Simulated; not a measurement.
Relaxed-ion elastic tensor of NiO (nearly rock salt, R-3m) in GPa (Voigt order), plane-wave PAW PBEsol; density 7.10 g/cm³, 8.74 Å³ per atom.

```csv
,1,2,3,4,5,6
1,323,166,186,34.8,0.0,0.0
2,166,323,186,-34.8,0.0,0.0
3,186,186,287,0.0,0.0,0.0
4,34.8,-34.8,0.0,102,0.0,0.0
5,0.0,0.0,0.0,0.0,102,34.8
6,0.0,0.0,0.0,0.0,34.8,78.3
```

Task: Is the crystal mechanically stable?

Result: Yes: the smallest eigenvalue of C is 53.4 GPa.

Task: Work out the Voigt, Reuss and Hill averages.

Result: K_V = 223, K_R = 223, K_H = 223; G_V = 82.8, G_R = 69.5, G_H = 76.1 GPa.

Task: Give Young's modulus, Poisson's ratio, Pugh's ratio and the universal anisotropy index.

Result: E = 9KG/(3K + G) = 205 GPa; ν = 0.35; K/G = 2.93 (ductile by the Pugh limit of 1.75); A_U = 5G_V/G_R + K_V/K_R − 6 = 0.96.

Task: Estimate the sound speeds and the Debye temperature.

Result: v_l = √((K + 4G/3)/ρ) = 6760 m/s, v_t = √(G/ρ) = 3280 m/s, mean 3680 m/s; Θ = (h/k)(3n/4πV)^(1/3) v_m = 532 K.

The cell lies within 0.08 Å of space group Fm-3m (rock salt), so the lower symmetry may be a remainder of the relaxation or due to the spin order. The cell was relaxed with PBEsol under the symmetry of its start, as lowered by the spin order. Magnetic state: antiferromagnetic, chosen from 5 collinear starts compared on coarse meshes (ties went to the first, and starts can fall back to one state), not a proven ground state. Textbook magnetic order: antiferromagnetic. No Hubbard U is applied.

Potentials: the later of the program's two PAW sets.
